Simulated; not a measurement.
NbIr:
```xyz
2
Lattice="2.8402 0.0000 0.0000 0.0000 2.8402 0.0000 0.0000 0.0000 3.8572" Properties=species:S:1:pos:R:3 pbc="T T T"
Ir     0.0000     0.0000     0.0000
Nb     1.4201     1.4201     1.9286
```

Relaxed with PBEsol. Special points in fractions of this cell's reciprocal vectors: Γ (0.000, 0.000, 0.000); X (0.000, 0.500, 0.000); M (0.500, 0.500, 0.000); Z (0.000, 0.000, 0.500); R (0.000, 0.500, 0.500); A (0.500, 0.500, 0.500).

**Question.** List the band energies nearest the Fermi level at these points for DFT-PBEsol with spin–orbit coupling with PAW potentials.

**Answer.** In eV from the Fermi level; about four levels below and three above (degenerate sets whole), none deeper than 8.9 eV; points with the same levels are listed once.

| k | below | above |
|---|---|---|
| Γ | -1.04 -1.04 -0.13 -0.13 | 1.54 1.54 3.64 3.64 |
| X | -1.60 -1.60 -0.90 -0.90 | 1.15 1.15 2.71 2.71 |
| M | -5.49 -5.49 -5.28 -5.28 | 1.37 1.37 2.03 2.03 |
| Z | -1.23 -1.23 -1.17 -1.17 | 0.10 0.10 0.84 0.84 |
| R | -2.13 -2.13 -0.49 -0.49 | 0.27 0.27 1.33 1.33 |
| A | -1.97 -1.97 -1.25 -1.25 | 1.47 1.47 2.50 2.50 |

Space group P4/mmm (L1₀ or tetragonal B2). The workflow started from an entry of the Crystallography Open Database (COD). Its standing as an ambient phase is unchecked. The PBEsol relaxation kept the symmetry of its start; of distortions, only those at the zone centre were tested. The run is not spin-polarised.

Potentials: the later of the program's two PAW sets.
